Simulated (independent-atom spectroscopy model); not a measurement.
Ion backscattering of Zn₂Te₃O₈

Material: Zn₂Te₃O₈, density 5.584 g/cm³ (from a DFT-relaxed cell). Simulated ion backscattering from a thin film (Rutherford cross sections with L'Ecuyer screening, mean atomic weights, no energy loss or resonances); ideal resolution, and atoms about as light as the ion give no peak.

Input settings:

```yaml
task: "rbs"
elements: ["Zn", "Te", "O"]
counts: [2, 3, 8]
density: 5.584   # g/cm^3
ion: "Li"
ion_energy: 3.0   # MeV
scattering_angle: 170   # deg
```

Conditions: 3 MeV ⁷Li ions, scattering angle 170°.

```
energy (keV)  assignment  relative intensity  kinematic factor  cross section (b/sr)
         463           O                 4.2            0.1544                0.0552
        1956          Zn                21.9            0.6520                  1.15
        2411          Te               100.0            0.8037                  3.50
```

Question: How do the shares of the listed intensity compare with the atomic fractions?

Answer: Te: 79.3 % of the intensity, 23.1 % of the atoms; Zn: 17.4 % of the intensity, 15.4 % of the atoms; O: 3.3 % of the intensity, 61.5 % of the atoms. The Rutherford cross section grows roughly as Z².
